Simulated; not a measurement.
**Is this MgCd5Se6 stable against decomposition?**

Level of theory: DFT PBE, scalar-relativistic, plane waves, PAW. All cells share a 420 eV cutoff and Γ-centred k meshes spaced at most about 0.3 Å⁻¹ (about 0.25 or finer for metals, 2π included). No spin polarisation.

The zero of energy is the elements' standard structures at the same level; no fitted shifts are applied.

These are static total energies at zero pressure. The reference form of Se is held partly by dispersion forces, which this level lacks.

The competitors are the elements and 14 reference phases of this chemical system (from databases or known types, among them CdSe, CdSe2, Mg15Cd, Mg2Cd, Mg3Cd, Mg5Cd, Mg7Cd, MgCd), relaxed at the same level; other known phases may be missing.

The candidate was reached from: Mg and Cd ordered on rock salt sites.

```
Mg Cd Se
1.0
     4.03068    0.00000    0.00000
    -2.01534    3.49067    0.00000
     0.00000    0.00000   19.76716
Mg Cd Se
1 5 6
Direct
  0.00000 0.00000 0.00000
  0.33333 0.66667 0.83705
  0.66667 0.33333 0.66858
  0.00000 0.00000 0.50000
  0.33333 0.66667 0.33142
  0.66667 0.33333 0.16295
  0.66667 0.33333 0.92204
  0.00000 0.00000 0.75297
  0.33333 0.66667 0.58431
  0.66667 0.33333 0.41569
  0.00000 0.00000 0.24703
  0.33333 0.66667 0.07796
```

Task: Into what would it decompose?

Result: Its formation energy is -0.604 eV/atom. The lowest competing mixture at this composition is this:

```tsv
phase	space group	source	share of atoms	ΔE_f (eV/atom)
CdSe	F-43m (No. 216)	Materials Project	0.8333	-0.633
MgSe	P6_3mc (No. 186)	Materials Project	0.1667	-1.261
```

The mixture lies at -0.738 eV/atom, and the candidate lies 134 meV/atom above it (133 meV/atom from unrounded values). The candidate matches no cell in the subsets of the Crystallography Open Database and the Materials Project at hand. It is metastable at best. Whether it is a true minimum wasn't tested by phonons.
